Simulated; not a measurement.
## HfP$_{4}$Si$_{2}$ as a free-standing sheet: computed properties

HfP$_{4}$Si$_{2}$:
```yaml
crystal:
  lattice:
    - [3.61727, 0.00000, 0.00000]
    - [-1.80863, 3.13264, 0.00000]
    - [0.00000, 0.00000, 45.00000]
  atoms:
    - { symbol: P, position: [0.33333, 0.66667, 0.39528] }
    - { symbol: Si, position: [0.66667, 0.33333, 0.41665] }
    - { symbol: P, position: [0.66667, 0.33333, 0.46608] }
    - { symbol: Hf, position: [0.00000, 0.00000, 0.50000] }
    - { symbol: P, position: [0.33333, 0.66667, 0.53392] }
    - { symbol: Si, position: [0.33333, 0.66667, 0.58335] }
    - { symbol: P, position: [0.66667, 0.33333, 0.60472] }
```
The layer is periodic in x and y and isolated along z.

Method: DFT-PBE with PAW potentials. Lattice and atoms are relaxed at this level; other levels are named.

Structure:

```yaml
In-plane lattice: a = 3.617 Å
distance_between_the_outermost_nuclei: 9.42 Å
```

Electronic structure:

```yaml
electronic_character: metallic
work_function: 5.02 eV
Gap with spin–orbit coupling: none
```

Phonons:

```yaml
highest_zone_centre_frequency: 16.20 THz
Dynamical stability at Γ: no clearly imaginary mode
```

Space group P-3m1 (MA2Z4 (octahedral core, outer Z over the far inner Z)-type). The layer was typed in or built on a layer type; whether it exists free-standing was not checked. Symmetry was held in the PBE relaxation. The run is not spin-polarised. As this level gives no gap, phonon frequencies hold no LO–TO term and depend on the k-mesh and smearing (Fermi–Dirac, 0.1 eV here). Spin–orbit coupling is left out wherever it is not named.

Potentials: the later of the program's two PAW sets.
